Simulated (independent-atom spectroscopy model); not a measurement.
V₂Cu₃NiO₆: microprobe k-ratios

Material: V₂Cu₃NiO₆, density 5.363 g/cm³ (from a DFT-relaxed cell). Simulated microprobe data: single-scattering Monte Carlo (8000 tracks, Dirac elastic cross sections, Joy-Luo stopping), k-ratios against notional pure-element standards, absorption on the way out, no fluorescence or Coster-Kronig feeding. H to Be give no line. Absorption of lines under 1 keV comes from tables that are poor there, so their k-ratios are uncertain by tens of per cent; lines near an edge of the matrix are ill-defined too.

Beam 20 keV at normal incidence, take-off angle 40°.

| line | mass share (%) | k-ratio | k / mass fraction | escaping fraction | mean depth (nm) |
| --- | --- | --- | --- | --- | --- |
| V Kα | 22.8 | 0.213 | 0.93 | 0.95 | 470 |
| Cu Kα | 42.6 | 0.395 | 0.93 | 0.97 | 400 |
| Ni Kα | 13.1 | 0.127 | 0.97 | 0.97 | 410 |
| O Kα | 21.5 | 0.0684 | 0.32 | 0.14 | 580 |

Run: 0.93 s of CPU time on 1 thread of Intel(R) Xeon(R) Processor @ 2.60GHz (shared host), peak memory 0.87 GiB. The time includes the standards where they had not yet been cached.
